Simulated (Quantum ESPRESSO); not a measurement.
**Band energies of SiC**

```
SiC
1.0
    3.07653     0.00000     0.00000
   -1.53826     2.66435     0.00000
    0.00000     0.00000    12.58370
C Si
5 5
Direct
  0.00000   0.00000   0.95044
  0.66667   0.33333   0.35002
  0.33333   0.66667   0.15011
  0.00000   0.00000   0.54973
  0.33333   0.66667   0.75011
  0.00000   0.00000   0.39973
  0.00000   0.00000   0.80008
  0.33333   0.66667   0.00008
  0.66667   0.33333   0.19991
  0.33333   0.66667   0.59978
```

norm-conserving LDA (Quantum ESPRESSO, 82 Ry, without SOC); path ΓMKΓALHA,LM,KH; energies in eV from the valence-band maximum.

```
k (1/Å)  point  band 16  band 17  band 18  band 19  band 20  band 21  band 22  band 23
-------  -----  -------  -------  -------  -------  -------  -------  -------  -------
0.00         Γ    -0.46    -0.46    -0.05     0.00     0.00     5.06     5.48     6.12
0.59              -1.96    -1.87    -0.85    -0.80    -0.74     3.55     4.16     4.44
1.18         M    -2.68    -2.65    -1.44    -1.43    -1.38     1.91     2.85     3.07
1.86         K    -2.98    -2.97    -2.55    -2.43    -2.41     2.89     4.37     4.41
2.37              -2.97    -2.81    -1.89    -1.84    -1.15     4.16     4.34     4.64
3.05              -0.50    -0.46    -0.35    -0.14    -0.05     5.37     5.70     6.22
3.22         Γ    -0.46    -0.46    -0.05     0.00     0.00     5.06     5.48     6.12
3.22         A    -0.81    -0.18    -0.18    -0.10    -0.10     5.04     5.69     5.73
3.39              -0.77    -0.53    -0.36    -0.31    -0.08     5.33     5.82     5.97
3.90              -1.60    -1.56    -1.47    -0.94    -0.68     3.20     3.68     4.43
4.40         L    -2.50    -2.05    -2.04    -1.77    -1.12     1.72     2.81     3.45
5.08         H    -3.58    -3.58    -2.75    -1.98    -1.97     3.32     4.00     4.02
5.54              -3.01    -2.94    -2.64    -1.87    -1.21     3.90     4.36     4.68
5.99              -1.60    -1.01    -0.95    -0.72    -0.67     5.25     5.47     5.58
6.44         A    -0.81    -0.18    -0.18    -0.10    -0.10     5.04     5.69     5.73
6.44         L    -2.50    -2.05    -2.04    -1.77    -1.12     1.72     2.81     3.45
6.69         M    -2.68    -2.65    -1.44    -1.43    -1.38     1.91     2.85     3.07
6.69         K    -2.98    -2.97    -2.55    -2.43    -2.41     2.89     4.37     4.41
6.94         H    -3.58    -3.58    -2.75    -1.98    -1.97     3.32     4.00     4.02
```

The LDA gap is indirect, 1.72 eV, from Γ to L; the smallest direct gap is 2.83 eV.

Geometry of the Materials Project entry, not relaxed at this level.

This is not the ordinary phase of the substance.
